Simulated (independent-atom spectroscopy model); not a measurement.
Zn₃PBr₃: ion backscattering

Material: Zn₃PBr₃, density 4.231 g/cm³ (from a DFT-relaxed cell). Simulated ion backscattering from a thin film (Rutherford cross sections with L'Ecuyer screening, mean atomic weights, no energy loss or resonances); ideal resolution, and atoms about as light as the ion give no peak.

Conditions: 2 MeV ⁷Li ions, scattering angle 170°.

```
energy (keV)  assignment  relative intensity  kinematic factor  cross section (b/sr)
         801           P                 5.6            0.4005                 0.598
        1304          Zn                73.0            0.6520                  2.58
        1410          Br               100.0            0.7051                  3.54
```

Problem. How do the shares of the listed intensity compare with the atomic fractions?

Solution. Br: 56.0 % of the intensity, 42.9 % of the atoms; Zn: 40.9 % of the intensity, 42.9 % of the atoms; P: 3.2 % of the intensity, 14.3 % of the atoms. The Rutherford cross section grows roughly as Z².
